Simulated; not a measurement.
In:
```
CELL_PARAMETERS angstrom
      0.00000     3.28286     3.28286
      3.28286     0.00000     3.28286
      3.28286     3.28286     0.00000
ATOMIC_POSITIONS crystal
  In 0.00000 0.00000 0.00000
  In 0.25000 0.25000 0.25000
```

Relaxed with PBEsol. Special points in fractions of this cell's reciprocal vectors: Γ (0.000, 0.000, 0.000); X (0.500, 0.000, 0.500); U (0.625, 0.250, 0.625); K (0.375, 0.375, 0.750); L (0.500, 0.500, 0.500); W (0.500, 0.250, 0.750).

Question: List the band energies nearest the Fermi level at these points for DFT-PBEsol with PAW potentials.

Answer: In eV from the Fermi level; about four levels below and three above (degenerate sets whole), none deeper than 8.9 eV; points with the same levels are listed once.

```csv
k,below,above
Γ,-8.16,2.46 2.46 2.46
X,-4.89 -4.89 -0.45 -0.45,2.49 2.49 10.00 10.00
U,-5.25 -4.41 -1.56 -0.05,2.83 5.22 7.82
L,-6.35 -4.02,1.09 1.09 2.36
W,-4.79 -4.79 -1.19 -1.19,5.55 5.55 5.62 5.62
```

Space group Fd-3m (diamond). The start of the workflow was typed in or built on a structure type; neither database checked (COD, Materials Project) lists it. It is not the phase usual at ambient conditions (space group No. 139). Symmetry was held in the PBEsol relaxation. At this level the phase is mechanically unstable. The volume moved by -16 % from the start of the relaxation. Scalar-relativistic: spin–orbit coupling is off unless named, which matters more the heavier the elements.

Potentials: the earlier of the program's two PAW sets. The files were generated under PBE; for other functionals the program regenerates the frozen cores, and for LDA and PBEsol the local potential too.
